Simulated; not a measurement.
Task: HfSiO4 in space group I4_1/amd (No. 141; Hf on 4a, Si on 4b, O on 16h) is relaxed with PBEsol in a plane-wave PAW code. What lattice parameters of the conventional cell result?

Result: a = 6.583 Å, c = 5.967 Å.

Task: Give the free coordinates with the occupied sites.

Result: In one choice of origin and axes:

| atom | site | symmetry | x | y | z |
|---|---|---|---|---|---|
| Hf | 4a | -4m2 | 0.0000 | 0.0000 | 0.0000 |
| Si | 4b | -4m2 | 0.0000 | 0.0000 | 0.5000 |
| O | 16h | .m. | 0.3152 | 0.0000 | 0.0681 |

Task: Is it a metal or does it have a gap at this level?

Result: A gap of 5.37 eV, indirect.

Symmetry was held in the PBEsol relaxation. No spin polarisation was allowed. Spin–orbit coupling is left out wherever it is not named.

Potentials: the earlier of the program's two PAW sets. The files were generated under PBE; for other functionals the program regenerates the frozen cores, and for LDA and PBEsol the local potential too.
